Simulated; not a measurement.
# LiZn3: what symmetry allows forces and stress to be

```xyz
4
Lattice="2.7511 0.0000 0.0000 -1.3755 2.3825 0.0000 0.0000 0.0000 8.8109" Properties=species:S:1:pos:R:3 pbc="T T T"
Li    0.0000    0.0000    0.0000
Zn    0.0000    0.0000    4.4054
Zn    1.3755    0.7942    2.2396
Zn    1.3755    0.7942    6.5712
```

Method: DFT PBEsol, scalar-relativistic, plane waves, PAW.

Settings: cutoff 420 eV, Γ-centred mesh 18×18×6 on the computed 4-atom cell, Gaussian smearing of 0.10 eV; no spin polarisation.

This distorted cell has space group P-6m2, with 12 operations.

Without a calculation: in which directions can each atom feel a force?

A force must be left unchanged by every operation that keeps its atom in place, so it lies in the space that those operations leave fixed. Atoms that the group maps onto each other feel forces of one size.
```tsv
atom	site symmetry	operations at the site	equivalent to atom	allowed force (Cartesian)
Li1	-6m2	12	1	none
Zn2	-6m2	12	2	none
Zn3	3m.	6	3	along (0.00, 0.00, 1.00)
Zn4	3m.	6	3	along (0.00, 0.00, 1.00)
```

That leaves 1 independent force component of 12. A relaxation in this cell that keeps the symmetry moves the atoms in these directions alone.

And the stress tensor?

It must be invariant under the point group, which leaves 2 independent components: yz, xz, xy vanish; xx = yy.

Do the computed values obey this?

Yes. Forces (eV/Å):
```
Li1  0.000  0.000  0.000
Zn2  0.000  0.000  0.000
Zn3  0.000  0.000 -0.131
Zn4  0.000  0.000  0.131
```

Stress (GPa, compression positive, xx yy zz yz xz xy): -1.62 -1.62 -2.01 0.00 0.00 0.00. The program imposes the same operations on density, forces and stress, so this confirms the analysis and is no independent test of the calculation.

Run time: the PBEsol single point behind this (4 atoms in its input) took 55 s on one thread (processor not recorded). Launch command: `dft run input.yaml --threads 1 --pin off --max-ram 1331MiB --backend cpu --events-out ev --progress --plain --runs-dir out`. The program was a development build.
